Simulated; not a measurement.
ThS (Fm-3m): what a change of settings does

```
CELL_PARAMETERS angstrom
0.00000 2.84100 2.84100
2.84100 0.00000 2.84100
2.84100 2.84100 0.00000
ATOMIC_POSITIONS crystal
Th 0.00000 0.00000 0.00000
S 0.50000 0.50000 0.50000
```

Conventional cell: a = 5.682 Å, b = 5.682 Å, c = 5.682 Å, α = 90.00°, β = 90.00°, γ = 90.00°. Th (atom 1) has 6 S at 2.84 Å as nearest neighbours. S (atom 2) has 6 Th at 2.84 Å as nearest neighbours.

Level of theory, where no other is named: PBEsol, PAW on the program's default frozen-core files (fitted under PBE), scalar-relativistic. k mesh 12×12×12, strains of ±0.005, Fermi-Dirac smearing of 0.080 eV, cutoff 420 eV. The lattice is the database's; the atoms were relaxed by PAW.

With these settings the run gives C11 = 308.4, C44 = 14.8 GPa and B_V = 122.4 GPa (relaxed ions).

(1) The run is repeated in the same cell with scf.occupations.method from fermi_dirac to methfessel_paxton; scf.occupations.width from 0.08 to 0.1. What moves, and by how much?

Results:

(1) C11: -3.23 %; C44: -6.8 %; B_V: +0.12 %.

Known limits: frozen-core PAW files fitted under PBE, their cores solved anew for the functional of the run; responses of metals move with mesh and smearing; no spin-orbit coupling on heavy atoms.

Timing: two timed runs behind this (inputs of 2 atoms) took 31 s of wall time each, on one thread of AMD EPYC 7R43 (Zen 3). For example: PBEsol elastic-constant run, 31 s. Launch command: `dft run input.yaml --threads 1 --pin off --max-ram 2560MiB --backend cpu --events-out ev --progress --plain --runs-dir out`. The hosts were shared, and the program was a development build.
